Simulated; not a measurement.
## Ga₃O₂ and its competing phases

Level of theory: DFT PBE, scalar-relativistic, plane waves, PAW. All cells share a 420 eV cutoff and Γ-centred k meshes spaced at most about 0.3 Å⁻¹ (about 0.25 or finer for metals, 2π included). No spin polarisation.

Formation energies are uncorrected and refer to the elements' standard structures at the same level (O₂ as a molecule).

Temperature and zero-point effects are left out. No dispersion correction is applied, so the spacing and binding between layers, chains or molecules are poorly described (Ga3O2 P-3m1). In Ga3O2 P-3m1 an odd number of electrons in the primitive cell allows no gap without spin; a larger cell or a magnetic state could open one.

The competitors are the elements and 2 reference phases of this chemical system (from databases or known types: Ga2O, Ga2O3), relaxed at the same level; other known phases may be missing.

The candidate was reached from: Mg3Bi2 type (P-3m1).

```cif
data_structure
_symmetry_space_group_name_H-M 'P-3m1'
_symmetry_Int_Tables_number 164
_cell_length_a 3.0113
_cell_length_b 3.0113
_cell_length_c 9.3790
_cell_angle_alpha 90.000
_cell_angle_beta 90.000
_cell_angle_gamma 120.000
_cell_volume 73.65
loop_
_atom_site_label
_atom_site_type_symbol
_atom_site_symmetry_multiplicity
_atom_site_Wyckoff_symbol
_atom_site_fract_x
_atom_site_fract_y
_atom_site_fract_z
_atom_site_occupancy
Ga1 Ga 2 d 0.33333 0.66667 0.62921 1
Ga2 Ga 1 a 0.00000 0.00000 0.00000 1
O1 O 2 d 0.33333 0.66667 0.27142 1
```

The lowest competing mixture at this composition:

```tsv
phase	space group	source	share of atoms	ΔE_f (eV/atom)
Ga	-	element	0.3333	-0.0013
Ga2O3	C2/m (No. 12)	Materials Project	0.6667	-1.823
```

The lowest database cell of Ga (-0.0013) lies slightly below the reference, hence the non-zero entry.

Q: What are the hull's energy here, the candidate's formation energy and its margin?

A: The hull lies at -1.216 eV/atom, the weighted sum of the last column. The candidate has -0.892 eV/atom, which is 0.32 eV/atom above it. The candidate matches no cell in the subsets of the Crystallography Open Database and the Materials Project at hand. The margin is far too high for a likely synthesis.
